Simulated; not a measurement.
La (dhcp (α-La type), P6_3/mmc) at seven volumes, PBEsol (plane waves, PAW), shape and atoms relaxed at each. One row is withheld.

| V (Å³/atom) | P (GPa) |
|---|---|
| 30.844 | 2.88 |
| 31.861 | ? |
| 32.877 | 0.85 |
| 33.894 | 0.00 |
| 34.911 | -0.75 |
| 35.928 | -1.42 |
| 36.945 | -2.02 |

Task: Fit the shown pressures and predict the withheld one.

Result: P = (3/2)B₀(x^(7/2) − x^(5/2))[1 + (3/4)(B′ − 4)(x − 1)] with x = (V₀/V)^(2/3). Least squares on the six rows gives V₀ = 33.897 Å³/atom, B₀ = 26.6 GPa, B′ = 2.93. At V = 31.861, x = 1.0422 and P = 1.80 GPa. The run itself gave 1.81 GPa.

The PBEsol relaxation kept the symmetry of its start; of distortions, only those at the zone centre were tested. Scalar-relativistic: spin–orbit coupling is off unless named, which matters more the heavier the elements.

Potentials: the earlier of the program's two PAW sets. The files were generated under PBE; for other functionals the program regenerates the frozen cores, and for LDA and PBEsol the local potential too.
